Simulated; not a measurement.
F:
```
F
1.0
    3.05003     1.87593     0.00000
   -3.05003     1.87593     0.00000
   -0.36452     0.00000     6.87285
F
4
Direct
  0.91828   0.41485   0.59242
  0.08172   0.58515   0.40758
  0.41485   0.91828   0.90758
  0.58515   0.08172   0.09242
```

Relaxed with PBE. Special points in fractions of this cell's reciprocal vectors: Γ (0.000, 0.000, 0.000); C (0.345, 0.345, 0.000); C2 (-0.345, 0.655, 0.000); Y2 (-0.500, 0.500, 0.000); M2 (-0.500, 0.500, 0.500); D (-0.340, 0.660, 0.500); D2 (0.340, 0.340, 0.500); A (0.000, 0.000, 0.500); L2 (0.000, 0.500, 0.500); V2 (0.000, 0.500, 0.000).

Task: List the band energies nearest the valence-band maximum at these points for PBE in a plane-wave PAW code.

Result: In eV from the valence-band maximum; about four levels below and three above (degenerate sets whole), none deeper than 8.9 eV; … stands for higher levels left out; points with the same levels are listed once.

| k | below | above |
|---|---|---|
| Γ | -0.28 -0.06 -0.04 0.00 | 3.13 3.77 8.64 |
| C | -0.28 -0.23 -0.06 -0.03 | 3.41 3.62 12.78 |
| Y2 | -0.36 -0.32 -0.05 -0.01 | 3.29 3.73 12.20 |
| M2 | -0.20 -0.20 -0.18 -0.18 | 3.50 3.50 … |
| D | -0.16 -0.16 -0.11 -0.11 | 3.50 3.50 … |
| A | -0.17 -0.17 -0.03 -0.03 | 3.42 3.42 … |
| L2 | -0.17 -0.16 -0.05 -0.03 | 3.49 3.50 12.89 |
| V2 | -0.19 -0.17 -0.07 -0.06 | 3.51 3.51 12.36 |

Space group C2/c. Symmetry was held in the PBE relaxation. The substance is a gas or liquid at ambient conditions; this is its low-temperature solid. A crystal of weakly bound molecules computed without a dispersion correction: the cell and the soft elastic constants depend strongly on that.

Potentials: the later of the program's two PAW sets.
